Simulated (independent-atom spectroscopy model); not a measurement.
## X-ray reflectivity of Si₃N₄ / Rh / LiF / Si

Model calculation of the specular X-ray reflectivity by Parratt recursion with Névot-Croce roughness and Henke factors; no beam divergence or background; θ is the grazing angle of incidence, not 2θ. Photon energy 8047.8 eV; layers from the top.

| layer | density (g/cm³) | thickness (nm) | roughness of its top (nm) |
| --- | --- | --- | --- |
| Si₃N₄ | 2.91 | 21.3 | 0.48 |
| Rh | 11.04 | 4.49 | 0.4 |
| LiF | 2.46 | 5.95 | 0.64 |
| Si | 2.33 | substrate | 0.98 |

```tsv
θ (°)	log₁₀ R
0.08	0.00
0.11	-0.01
0.14	-0.01
0.17	-0.01
0.2	-0.02
0.23	-0.03
0.26	-0.07
0.29	-0.35
0.32	-0.38
0.35	-0.29
0.38	-0.39
0.41	-0.62
0.44	-0.76
0.47	-0.70
0.5	-0.70
0.53	-0.82
0.56	-1.05
0.59	-1.25
0.62	-1.25
0.65	-1.23
0.68	-1.32
0.71	-1.52
0.74	-1.82
0.77	-2.01
0.8	-1.98
0.83	-1.98
0.86	-2.12
0.89	-2.43
0.92	-2.94
0.95	-3.35
0.98	-3.20
1.01	-3.15
1.04	-3.32
1.07	-3.55
1.1	-3.59
1.13	-3.60
1.16	-3.83
1.19	-4.23
1.22	-3.77
1.25	-3.33
```

The reflectivity stays below one half from 0.38° on. Away from its ends the grid shows 5 minima deeper than 0.02 in log₁₀ R, and log₁₀ R is -3.3 at 1.25°.
